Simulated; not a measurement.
The relaxed structure here is a generated cell of WC: the first start was made by placing the elements on the sites of a structure type, and the end was not matched to a known phase here, so it may be hypothetical. Known forms of WC include space group No. 187.

One stationary structure of WC. Level of theory: PBE (plane waves to 420 eV, PAW, scalar-relativistic).

```xyz
6
Lattice="5.2925 0.0000 0.0000 -2.6463 4.5835 0.0000 0.0000 0.0000 3.0939" Properties=species:S:1:pos:R:3 pbc="T T T"
W      2.6463     0.0000     0.0000
W      1.3231     2.2917     0.0000
W     -1.3231     2.2917     0.0000
C      0.0000     0.0000     0.0000
C      0.0000     3.0557     1.5469
C      2.6463     1.5278     1.5469
```

Task: Find the space group and the Wyckoff positions (tolerance 0.01 Å).

Result: Space group P6/mmm (No. 191); a = 5.293 Å, b = 5.293 Å, c = 3.094 Å, α = 90.00°, β = 90.00°, γ = 120.00°

```tsv
atom	site	symmetry	x	y	z
W	3f	mmm	0.0000	0.5000	0.0000
C	1a	6/mmm	0.0000	0.0000	0.0000
C	2d	-6m2	0.3333	0.6667	0.5000
```

Task: Give the shortest distances between elements (the closest pairs, up to four, under 3.6 Å).

Result: C–W 2.17 Å; W–W 2.65 Å; C–C 3.06 Å.

* **Volume per atom**: 12.51 Å³
* **Density**: 13.00 g/cm³
* **Band gap**: no gap (metallic)
* **Density of states at the Fermi level**: about 0.61 states/eV/atom (0.05 eV Fermi–Dirac broadening, 10×10×15 k-mesh)

No spin polarisation in the result.

The run could not lower the symmetry of its start; a shaken copy of this end point relaxes with PBE to P-6m2 (No. 187), 1.29 eV/atom lower.
